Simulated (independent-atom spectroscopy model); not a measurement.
Simulated ion backscattering from a thin film (Rutherford cross sections with L'Ecuyer screening, mean atomic weights, no energy loss or resonances); ideal resolution, and atoms about as light as the ion give no peak. Conditions: 2 MeV ⁴He ions, scattering angle 165°.

Problem. Which composition gives this spectrum?

```
energy (keV)  relative intensity
        1335                 1.4
        1752                20.2
        1846               100.0
```

In this model the signal per atom, relative to the largest, is 0.0575 for the peak at 1335, 0.403 for the peak at 1752, 1.00 for the peak at 1846.

A. KSn₂Au₄
B. K₃Sn₄Au
C. KSn₆Au₄
D. KSn₃Au₃

Solution. A. Assignments: 1335 K, 1752 Sn, 1846 Au. Intensity over signal per atom gives K 1.4/0.0575 ≈ 25, Sn 20.2/0.403 ≈ 50, Au 100.0/1.00 ≈ 100, in the ratio 1 : 2 : 4.
